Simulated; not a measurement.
Polymorphs of AlPt, each relaxed with DFT-r²SCAN with PAW potentials:

A: P2_13
a = 4.878 Å, b = 4.878 Å, c = 4.878 Å, α = 90.00°, β = 90.00°, γ = 90.00°

| atom | site | symmetry | x | y | z |
|---|---|---|---|---|---|
| Al | 4a | .3. | 0.8441 | 0.8441 | 0.8441 |
| Pt | 4a | .3. | 0.1549 | 0.1549 | 0.1549 |

B: CsCl type (Pm-3m)
a = 3.066 Å, b = 3.066 Å, c = 3.066 Å, α = 90.00°, β = 90.00°, γ = 90.00°

```csv
atom,site,symmetry,x,y,z
Al,1a,m-3m,0.0000,0.0000,0.0000
Pt,1b,m-3m,0.5000,0.5000,0.5000
```

Task: Rank these by energy per atom at 0 K (lowest first), as r²SCAN gives it.

Result: A (+0 meV/atom), B (+124 meV/atom)

Standing as an ambient phase not checked: A; B. All cells were relaxed under the symmetry of their starts (and spin orders); stability against distortions was not tested throughout. Rows with no word on spin ran without spin polarisation. Spin–orbit coupling is left out wherever it is not named.

Energies hold the estimated change up to a 700 eV cutoff; steps of a few meV lie near the error of the meshes.

Potentials: the later of the program's two PAW sets.
